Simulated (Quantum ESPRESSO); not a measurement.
Br in CsCdCl3: quadrupolar couplings

Host, cell and atoms relaxed with PBE and no dispersion term (field gradients by PBE PAW (JTH datasets; density from pw.x of a modified build of Quantum ESPRESSO, gradients reconstructed from it by a script), 25 Ha, k-mesh 4×4×4 through Γ):

| site | site symmetry | Vzz (a.u.) | η_Q | ∣C_Q∣ (MHz) |
|---|---|---|---|---|
| Cs (atom 1) | m-3m | 0 | – | 0 (¹³³Cs) |
| Cd (atom 2) | m-3m | 0 | – | – |
| Cl (atoms 3, 4, 5) | 4/mmm | 1.463 | 0.00 | 28.1 (³⁵Cl) |

Its cell: a = b = c = 5.324 Å, α = β = γ = 90.00°.

Changed cell (atom 3 is the new one; 25 Ha, k-mesh 4×4×4 through Γ):

```
CELL_PARAMETERS angstrom
      5.59209     0.00000     0.00000
      0.00000     5.34215     0.00000
      0.00000     0.00000     5.34215
ATOMIC_POSITIONS crystal
  Cs 0.00000 0.00000 0.00000
  Cd 0.50000 0.50000 0.50000
  Br 0.00000 0.50000 0.50000
  Cl 0.50000 0.00000 0.50000
  Cl 0.50000 0.50000 0.00000
```
The cell was made here from a computed Materials Project entry: one of 3 Cl replaced by Br, cell and atoms relaxed (PBE without dispersion, pw.x of Quantum ESPRESSO, symmetry kept). The parent is CsCdCl3 in Pm-3m; whether this form has been observed was not checked. The swapped cell is a model, not a known phase. Stability against distortions was not tested.

Quadrupole moments taken as inputs (sizes, barn, from the tables of PySCF and pymatgen): ¹³³Cs 0.00343, ³⁵Cl 0.0817, ⁷⁹Br 0.313.

Convention: |Vzz| is the largest principal value, η_Q = (Vxx − Vyy)/Vzz, |C_Q| = |eQVzz/h|. Cores are frozen. Against all-electron runs on small test molecules, this scheme's |Vzz| missed by −5 % on Br, −3 to −9 % on Cl. Cs, Cd had no test against all-electron runs. Spin–orbit coupling is left out, a limit on Cs.

Question: What do the sites of the changed cell show?

Answer: 
| site | distance to atom 3 (Å) | Vzz (a.u.) | η_Q | ∣C_Q∣ (MHz) |
|---|---|---|---|---|
| Cs (atom 1) | 3.78 | 0.065 | 0.00 | 0.052 |
| Cd (atom 2) | 2.80 | 0.057 | 0.00 | – |
| Br (atom 3) | – | 3.025 | 0.00 | 222 |
| Cl (atoms 4, 5) | 3.87 | 1.512 | 0.04 | 29.0 |
The swap repeats in every cell, so this is an ordered compound and not a dilute impurity.
